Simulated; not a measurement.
AgW:
```
CELL_PARAMETERS angstrom
      3.17622     0.00000     0.00000
      0.00000     3.17622     0.00000
      0.00000     0.00000     3.17622
ATOMIC_POSITIONS crystal
  Ag 0.00000 0.00000 0.00000
  W  0.50000 0.50000 0.50000
```

Relaxed with PBEsol. Special points in fractions of this cell's reciprocal vectors: Γ (0.000, 0.000, 0.000); X (0.000, 0.500, 0.000); M (0.500, 0.500, 0.000); R (0.500, 0.500, 0.500).

List the band energies nearest the Fermi level at these points for the unnamed program at the PBEsol with spin–orbit coupling level (PAW).

In eV from the Fermi level; about four levels below and three above (degenerate sets whole), none deeper than 8.9 eV; points with the same levels are listed once.

```tsv
k	below	above
Γ	-0.73 -0.73 -0.73 -0.73	2.39 2.39 2.39 2.39
X	-0.54 -0.54 -0.18 -0.18	1.88 1.88 3.74 3.74
M	-0.27 -0.27 -0.15 -0.15	0.32 0.32 2.02 2.02
R	-3.24 -3.24 -3.24 -3.24 -3.20 -3.20	3.51 3.51 3.51 3.51
```

Space group Pm-3m (CsCl type). The start of the workflow was typed in or built on a structure type; neither database checked (COD, Materials Project) lists it. Its standing as an ambient phase is unchecked. Symmetry was held in the PBEsol relaxation. At this level the phase is mechanically unstable. The run is not spin-polarised. Its formation energy is positive at this level, so the cell may be metastable or incomplete.

Potentials: the earlier of the program's two PAW sets. The files were generated under PBE; for other functionals the program regenerates the frozen cores, and for LDA and PBEsol the local potential too.
